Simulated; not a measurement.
## How much do the gradients of LiTl6C2O6F2 depend on the method?

Cell: a Materials Project structure (computed, not necessarily an observed phase), taken as it stands.

```cif
data_structure
_symmetry_space_group_name_H-M 'P 1'
_symmetry_Int_Tables_number 1
_cell_length_a 6.0894
_cell_length_b 7.6098
_cell_length_c 8.0387
_cell_angle_alpha 71.621
_cell_angle_beta 86.938
_cell_angle_gamma 88.332
_cell_volume 352.97
loop_
_atom_site_label
_atom_site_type_symbol
_atom_site_fract_x
_atom_site_fract_y
_atom_site_fract_z
_atom_site_occupancy
Li1 Li 0.76581 0.61614 0.55853 1
Tl2 Tl 0.25242 0.80096 0.55573 1
Tl3 Tl 0.72536 0.85545 0.13498 1
Tl4 Tl 0.76565 0.24793 0.42941 1
Tl5 Tl 0.25993 0.20384 0.75863 1
Tl6 Tl 0.24591 0.55630 0.20511 1
Tl7 Tl 0.75159 0.36977 0.95180 1
C8 C 0.29879 0.14615 0.20652 1
C9 C 0.71746 0.87616 0.73832 1
O10 O 0.33984 0.27864 0.05767 1
O11 O 0.30290 0.97414 0.21157 1
O12 O 0.25456 0.19146 0.34850 1
O13 O 0.68982 0.73159 0.87612 1
O14 O 0.70371 0.04090 0.75517 1
O15 O 0.75875 0.85724 0.58369 1
F16 F 0.02997 0.50770 0.53381 1
F17 F 0.54377 0.45397 0.64445 1
```

Atom numbers follow the list; atoms alike are taken as one site, whose name carries the number of the first.

First run. All values are calculated (DFT, PBE, plane waves and PAW, scalar-relativistic, 420 eV cutoff, Γ-centred 6×5×5 k-points, Fermi–Dirac smearing 0.05 eV), not measured.

| site | atom | V_zz (10²¹ V/m²) | η |
| --- | --- | --- | --- |
| Tl3 | 3 | -18.13 | 0.63 |
| Tl4 | 4 | -19.53 | 0.48 |
| Tl5 | 5 | -8.63 | 0.88 |
| Tl6 | 6 | -19.46 | 1.00 |
| Tl7 | 7 | -11.09 | 0.81 |
| C8 | 8 | 2.31 | 0.16 |
| C9 | 9 | 2.38 | 0.07 |
| O10 | 10 | 11.19 | 0.84 |
| O11 | 11 | 10.74 | 0.92 |
| O12 | 12 | 10.79 | 0.86 |
| O13 | 13 | 10.84 | 0.69 |
| O14 | 14 | 10.56 | 0.77 |
| O15 | 15 | 11.79 | 0.93 |
| F17 | 17 | -2.17 | 0.68 |

Second run. The same atoms and settings, except that the functional is r2SCAN and the cutoff is 500 eV.

**Question.** What does the second run give?

**Answer.** 

```csv
site,atom,V_zz,η,change of V_zz
Tl3,3,-19.89,0.57,-1.76
Tl4,4,-19.22,0.47,+0.31
Tl5,5,-9.01,0.84,-0.38
Tl6,6,-22.6,0.84,-3.16
Tl7,7,-11.10,0.91,-0.01
C8,8,2.81,0.14,+0.50
C9,9,2.88,0.06,+0.50
O10,10,11.77,0.85,+0.58
O11,11,11.26,0.91,+0.52
O12,12,11.38,0.86,+0.59
O13,13,11.36,0.72,+0.52
O14,14,11.14,0.78,+0.58
O15,15,12.31,0.92,+0.52
F17,17,-2.06,0.68,+0.11
```

The largest change of V_zz is on Tl6, from -19.46 to -22.6. In per cent, |V_zz| changes by -2 to +16 on Tl, +21 on C, +4 to +5 on O, -5 on F (all sites that start above 2). Where |V_zz| stays above 0.1, η moves most on Tl6, from 1.00 to 0.84. The table leaves out 3 of the 17 sites, with |V_zz| up to 10.90; their tensors move by 0.44 at most along any direction. The statements above cover all sites.

With no gap above 0.1 eV, as in a metal, the gradients can converge slowly in k. Spin–orbit coupling is left out, which by the program's warning shifts gradients at and beside heavy atoms such as Tl by some per cent, and by up to a factor of two. With these PAW files V_zz is typically within 2 to 3 % of all-electron values, but misses above 10 % occur on Li.
For the first run: The largest force is 0.3 eV/Å, so the atoms aren't at the calculated equilibrium and relaxing them would move these values.
For the second run: The largest force is 0.8 eV/Å, so the atoms aren't at the calculated equilibrium and relaxing them would move these values.

Time and hardware: of two timed runs behind this (inputs of 17 atoms), the shorter took 4.7 min of wall time and the longer 9.1 min, on 2 threads of Arm Neoverse V1. Launch command: `dft run input.yaml --threads 2 --pin off --max-ram 5120MiB --backend cpu --events-out ev --progress --plain --runs-dir out`. The hosts were shared with other jobs. The program was a development build.
